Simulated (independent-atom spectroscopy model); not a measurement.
X-ray reflectivity of TiSi₂ / Si

Calculated: specular X-ray reflectivity by Parratt recursion with Névot-Croce roughness and Henke factors; no beam divergence or background; θ is the grazing angle of incidence, not 2θ. Photon energy 8047.8 eV; layers from the top.

```csv
layer,density (g/cm³),thickness (nm),roughness of its top (nm)
TiSi₂,3.45,4.89,0.75
Si,2.33,substrate,0.8
```

```csv
θ (°),log₁₀ R
0.1,-0.02
0.15,-0.03
0.2,-0.06
0.25,-0.65
0.3,-1.06
0.35,-1.34
0.4,-1.58
0.45,-1.81
0.5,-2.03
0.55,-2.25
0.6,-2.47
0.65,-2.70
0.7,-2.94
0.75,-3.19
0.8,-3.45
0.85,-3.70
0.9,-3.93
0.95,-4.10
1,-4.21
1.05,-4.27
1.1,-4.31
1.15,-4.36
1.2,-4.41
1.25,-4.49
1.3,-4.58
1.35,-4.69
1.4,-4.82
1.45,-4.97
1.5,-5.13
1.55,-5.32
1.6,-5.51
1.65,-5.72
1.7,-5.94
1.75,-6.14
1.8,-6.32
1.85,-6.47
1.9,-6.57
1.95,-6.65
2,-6.72
2.05,-6.79
2.1,-6.88
2.15,-6.98
2.2,-7.10
2.25,-7.23
2.3,-7.39
2.35,-7.55
2.4,-7.74
2.45,-7.93
2.5,-8.14
2.55,-8.36
2.6,-8.57
2.65,-8.78
2.7,-8.97
```

The reflectivity stays below one half from 0.25° on. Away from its ends the grid shows no minima deeper than 0.02 in log₁₀ R, and log₁₀ R is -9.0 at 2.7°.
